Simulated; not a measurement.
# DyPd₂F: competing structures

Theory: DFT PBE, scalar-relativistic, plane waves, PAW, and for the lanthanide a 4f-in-core norm-conserving potential. Settings: cutoff 630 eV, Γ-centred meshes spaced at most about 0.3 Å⁻¹, and about 0.25 Å⁻¹ or finer for metals (2π included), Gaussian smearing. No spin polarisation.

Energies over the elements count from the elements' standard structures at the same level (F₂ as a molecule), with no fitted energy shifts.

These are static total energies at zero pressure. Larger cells and other orderings weren't all tried, so the list isn't exhaustive. A magnetic state wasn't ruled out in cells without spin, among them P4/mmm, P3m1, P-4m2.

Invented guesses were relaxed alike, and ends that match in structure were merged. ΔE counts from the first row. Coordination counts Dy or Pd atoms around F (for each partner element, those within 1.25 times its shortest distance or 1.15 times the sum of covalent radii, where it is the nearest in units of that sum or under 1.3; the shortest distance is added where it exceeds 1.18 times the sum of covalent radii). The ends were matched against large subsets of the Crystallography Open Database and the Materials Project, so a missing match doesn't prove that a structure is unreported.

| # | reached from | type and space group | atoms | Å³/atom | coordination | ΔE (meV/atom) | gap on mesh (eV) | in databases |
| --- | --- | --- | --- | --- | --- | --- | --- | --- |
| 1 | HfInPt2 type (P4/mmm) | P4/mmm (No. 123) | 4 | 18.3 | F 2 | 0 | 0.00 | no match |
| 2 | random cell | P3m1 (No. 156) | 4 | 22.5 | F 1 | 150 | 0.00 | no match |
| 3 | InGaAs2 type (P-4m2) | P-4m2 (No. 115) | 4 | 20.2 | F 4 from 2.4 Å | 602 | 0.00 | no match |

The lowest: Space group P4/mmm (No. 123), tetragonal, a = 3.811 Å, c = 5.032 Å. Dy has 2 F at 2.52 Å, 8 Pd at 2.98 Å and 4 Dy at 3.81 Å; Pd has 2 Pd at 2.51–2.52 Å, 4 F at 2.97 Å and 4 Dy at 2.98 Å; F is surrounded by 2 Dy at 2.52 Å and 8 Pd at 2.97 Å. Its energy over the elements is −1.15 eV/atom. Whether it is stable depends on the other phases of the system, which aren't compared here. An observed structure of this formula, if there is one, may be missing.

```cif
data_structure
_symmetry_space_group_name_H-M 'P4/mmm'
_symmetry_Int_Tables_number 123
_cell_length_a 3.8114
_cell_length_b 3.8114
_cell_length_c 5.0317
_cell_angle_alpha 90.000
_cell_angle_beta 90.000
_cell_angle_gamma 90.000
_cell_volume 73.09
loop_
_atom_site_label
_atom_site_type_symbol
_atom_site_symmetry_multiplicity
_atom_site_Wyckoff_symbol
_atom_site_fract_x
_atom_site_fract_y
_atom_site_fract_z
_atom_site_occupancy
Dy1 Dy 1 a 0.00000 0.00000 0.00000 1
Pd1 Pd 2 h 0.50000 0.50000 0.25050 1
F1 F 1 b 0.00000 0.00000 0.50000 1
```

The second: Space group P3m1 (No. 156), trigonal, a = 4.507 Å, c = 5.110 Å. Dy is surrounded by 1 F at 2.17 Å, 6 Pd at 2.86–2.94 Å and 1 F at 2.94 Å; Pd on its first site is surrounded by 2 Pd at 2.54–2.57 Å, 3 F at 2.78 Å and 3 Dy at 2.86 Å; Pd on its second site has 2 Pd at 2.54–2.57 Å, 3 Dy at 2.94 Å and 3 F at 3.05 Å; F is surrounded by 1 Dy at 2.17 Å, 3 Pd at 2.78 Å, 1 Dy at 2.94 Å and 3 Pd at 3.05 Å. Counting Dy or Pd atoms around F, the first has F 2 and the second has F 1. Cells relaxed within their symmetry can be saddle points.

```cif
data_structure
_symmetry_space_group_name_H-M 'P 1'
_symmetry_Int_Tables_number 1
_cell_length_a 4.5069
_cell_length_b 4.5069
_cell_length_c 5.1101
_cell_angle_alpha 90.000
_cell_angle_beta 90.000
_cell_angle_gamma 120.000
_cell_volume 89.89
loop_
_atom_site_label
_atom_site_type_symbol
_atom_site_fract_x
_atom_site_fract_y
_atom_site_fract_z
_atom_site_occupancy
Dy1 Dy 0.00000 0.00000 0.46717 1
Pd1 Pd 0.66667 0.33333 0.69892 1
Pd2 Pd 0.66667 0.33333 0.20134 1
F1 F 0.00000 0.00000 0.89114 1
```

Some types were kept out of the candidates beforehand, so the set may lack a known form.

The lanthanide is trivalent by construction, without f bands, f moments or other valences. The reference runs of the other elements, and any phases without the lanthanide, used 420 eV, which shifts energies against them by under 10 meV/atom. The lanthanide's reference is the lowest of its hcp, dhcp and fcc cells.
